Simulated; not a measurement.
Energy landscape near a KRb3 structure

The calculation used an electronic-structure code, DFT PBEsol, scalar-relativistic, plane waves, PAW.

Settings: cutoff 420 eV, Γ-centred mesh 6×6×6 on the computed 4-atom cell, Gaussian smearing of 0.10 eV; no spin polarisation.

Reference cell:

```yaml
crystal:
  lattice:
    - [7.14149, 0.00000, 0.00000]
    - [0.00000, 7.14149, 0.00000]
    - [0.00000, 0.00000, 7.14149]
  atoms:
    - { symbol: K, position: [0.00000, 0.00000, 0.00000] }
    - { symbol: Rb, position: [0.00000, 0.50000, 0.50000] }
    - { symbol: Rb, position: [0.50000, 0.00000, 0.50000] }
    - { symbol: Rb, position: [0.50000, 0.50000, 0.00000] }
```

Each variant moves atoms of this cell by the vectors given, if any (Å), and then applies a symmetric strain (tensor components, Cartesian axes). The reference cell isn't relaxed at this level. Energies are per atom at zero smearing, counted from the lowest variant. Pressure is positive in compression.

1. strain (xx yy zz yz xz xy, %) -3.92 -3.92 -3.92 0.00 0.00 0.00
2. strain (xx yy zz yz xz xy, %) 6.11 6.11 -2.89 0.00 0.00 0.00; moves: K1 (0.000, 0.000, -0.431); Rb2 (0.000, 0.000, 0.162); Rb3 (0.000, 0.000, 0.162); Rb4 (0.000, 0.000, 0.106)
3. strain (xx yy zz yz xz xy, %) 2.01 2.01 2.01 0.00 0.00 0.00
4. strain (xx yy zz yz xz xy, %) 4.19 4.19 4.19 -6.00 -6.00 -6.00; moves: K1 (-0.064, -0.064, -0.064); Rb2 (0.196, 0.061, -0.193); Rb3 (-0.193, 0.196, 0.061); Rb4 (0.061, -0.193, 0.196)
5. strain (xx yy zz yz xz xy, %) 2.41 2.41 2.41 0.00 0.00 0.00

(1) Order the variants by energy, lowest first.

(2) Order them by pressure, highest first.

Answers

(1) 1 (0.0 meV/atom), 3 (17.4 meV/atom), 5 (20.1 meV/atom), 2 (34.4 meV/atom), 4 (54.1 meV/atom).

(2) 1 (0.08 GPa), 3 (-0.36 GPa), 2 (-0.37 GPa), 4 (-0.37 GPa), 5 (-0.38 GPa).

Timing: 5 timed runs behind this (PBEsol single point; inputs of 4 atoms) needed 6.9 to 28 s of wall time each (median 11 s), on one thread (processor not recorded). The program was a development build.
